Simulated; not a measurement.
An input:

Input:
```yaml
crystal:
  lattice:
    - [3.4505415883, -2.4357901218, 0.0]
    - [3.4505415883, 2.4357901218, 0.0]
    - [0.0, 0.0, 6.9032566735]
  atoms:
    - { symbol: Ba, position: [0.7498820893, 0.2501179107, 0.25] }
    - { symbol: Ba, position: [0.2501179107, 0.7498820893, 0.75] }
kpoints:
  mp_grid: { grid: [10, 10, 6] }
basis: { xc_grid: 2 }
hamiltonian:
  xc: pbesol
  pseudopotentials: { kind: paw }
scf:
  occupations: { method: gaussian, width: 0.1 }
relax:
  f_tol: 0.01
  max_steps: 60
  cell: { stress_tol: 0.004 }
output: { eigenvalues: true }
```

Q: How many symmetry operations and irreducible k-points will the run report?

A: 8 operations, 124 of 600 k-points.

Q: With a cutoff of 420 eV, how many plane waves at Γ?

A: 2273.

It took about 70 core-seconds (a rough figure) on shared server cores.

Space group I4/mmm (nearly bcc (W type)). The cell lies within 0.08 Å of space group Im-3m (bcc (W type)), so the lower symmetry may be a remainder of the relaxation. The PBEsol relaxation kept the symmetry of its start. Point labels and valley counts follow the cell and symmetry of the run, lower than the named group. Scalar-relativistic: spin–orbit coupling is off unless named, which matters more the heavier the elements.

Potentials: the later of the program's two PAW sets.

The program is a plane-wave DFT code.
